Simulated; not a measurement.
Field gradients of MoS2 with Si replacing Mo from run to run

Cell of run 1: a supercell of MoS2 (space group P6_3/mmc) built from a structure deposited in the COD, with all atoms left at the host's positions.

Space group P-6m2 (No. 187); a = 6.3380, c = 12.3240 Å, γ = 120.00°.

```csv
site,Wyckoff,site symmetry,x,y,z
Si,1a,-6m2,0.0000,0.0000,0.0000
Mo2,3j,mm2,0.0000,0.5000,0.0000
Mo5,3k,mm2,0.1667,0.8333,0.5000
Mo8,1f,-6m2,0.6667,0.3333,0.5000
S9,2g,3m.,0.0000,0.0000,0.3730
S10,6n,.m.,0.0000,0.5000,0.3730
S13,6n,.m.,0.1667,0.8333,0.8730
S16,2i,3m.,0.6667,0.3333,0.8730
```

One atom of each set is listed.

Relaxed positions (PBE, cell held):

Si (0.0000, 0.0000, 0.0000)
Mo2 (0.9951, 0.4976, 0.0000)
Mo5 (0.1667, 0.8333, 0.5000)
Mo8 (0.6667, 0.3333, 0.5000)
S9 (0.0000, 0.0000, 0.3734)
S10 (0.0002, 0.5001, 0.3732)
S13 (0.1625, 0.8375, 0.8779)
S16 (0.6667, 0.3333, 0.8718)

All runs are DFT with the program (plane waves and PAW, scalar-relativistic unless spin–orbit coupling is named, Γ-centred meshes, Fermi–Dirac smearing where given) in this cell.

Run 1: PBE, atoms at the host's positions; 420 eV, 4×4×2 k-points, smearing 0.01 eV.
Run 2: PBE, atoms relaxed; 420 eV, 4×4×2 k-points, smearing 0.01 eV.
Run 3: r2SCAN, at the relaxed atoms; 500 eV, 4×4×2 k-points, smearing 0.01 eV.

```csv
run,Si V_zz (η),Mo2 V_zz (η),S13 V_zz (η),S16 V_zz (η)
1,-1.92 (0.00),-11.08 (0.34),-3.29 (0.26),-6.10 (0.00)
2,-2.20 (0.00),-11.43 (0.51),-4.38 (0.02),-5.91 (0.00)
3,?,?,?,?
```

V_zz in 10²¹ V/m²; 4 of the 8 sets of like atoms are followed.

(1) Estimate the row of run 3.

## Answers

(1) Si: -2.18 (0.00); Mo2: -12.09 (0.42); S13: -4.41 (0.02); S16: -5.95 (0.00). It lies nearest to run 2, from whose tensors on these sites it differs by 0.70 at most (largest principal value of the difference, on Mo2). Taken one at a time, the positions of the atoms (as given or relaxed) move the tensors on these sites by up to 1.58 (largest principal value of the change, on S13), the functional (r2SCAN with its higher cutoff) by 0.70 (Mo2).

The defect repeats with the cell of 24 atoms, so it feels its images: sites between two images don't show the values beside a lone defect, and zeros or small values of η there can come from the images' arrangement. Mo and S carry a gradient in the pure host already, so the values there aren't the defect's effect alone. Without spin–orbit coupling (the program notes it for Mo) the gradients can shift by some per cent, and by up to a factor of two, as the program warns. The relaxation keeps the site symmetry -6m2 of the start, so the impurity can't leave its site; a distortion that would localise the partly filled state isn't explored. In run 1 the atoms aren't at the calculated equilibrium (largest force 0.89 eV/Å). In runs 1, 2, 3 the defect cell has no gap above 0.1 eV, so the values hang on the smearing and the k-mesh. The run isn't spin-polarised, and a state with spin may lie lower.

Cost: 3 timed runs behind this (inputs of 24 atoms) took 76 s to 2.7 min of wall time each, on one thread of Arm Neoverse V1. Launch command: `dft run input.yaml --threads 1 --pin off --max-ram 3072MiB --backend cpu --events-out ev --progress --plain --runs-dir out`. The machines were shared with other jobs. The program was a development build.
